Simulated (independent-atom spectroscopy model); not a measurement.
X-ray reflectivity of Sn / WSe₂ / GaN

Calculated: specular X-ray reflectivity by Parratt recursion with Névot-Croce roughness and Henke factors; no beam divergence or background; θ is the grazing angle of incidence, not 2θ. Photon energy 17479.3 eV; layers from the top.

```csv
layer,density (g/cm³),thickness (nm),roughness of its top (nm)
Sn,6.61,4.43,0.81
WSe₂,8.99,18.9,0.38
GaN,6.15,substrate,0.33
```

```
θ (°)  log₁₀ R
 0.07    -0.01
 0.09    -0.02
 0.11    -0.03
 0.13    -0.04
 0.15    -0.07
 0.17    -0.16
 0.19    -0.59
 0.21    -1.44
 0.23    -1.53
 0.25    -2.61
 0.27    -2.57
 0.29    -2.54
 0.31    -3.83
 0.33    -2.91
 0.35    -2.64
 0.37    -2.99
 0.39    -3.37
 0.41    -2.90
 0.43    -2.81
 0.45    -3.11
 0.47    -3.55
 0.49    -3.31
 0.51    -3.18
 0.53    -3.39
 0.55    -3.98
 0.57    -4.12
 0.59    -3.80
 0.61    -3.87
 0.63    -4.38
 0.65    -6.44
 0.67    -4.97
 0.69    -4.73
 0.71    -4.85
 0.73    -4.88
 0.75    -4.92
 0.77    -5.41
 0.79    -6.27
 0.81    -5.01
 0.83    -4.73
 0.85    -4.87
 0.87    -5.53
 0.89    -5.95
 0.91    -5.10
 0.93    -4.94
 0.95    -5.14
 0.97    -5.89
 0.99    -6.35
 1.01    -5.48
 1.03    -5.32
 1.05    -5.49
```

The reflectivity stays below one half from 0.19° on. Away from its ends the grid shows 9 minima deeper than 0.02 in log₁₀ R, and log₁₀ R is -5.5 at 1.05°.
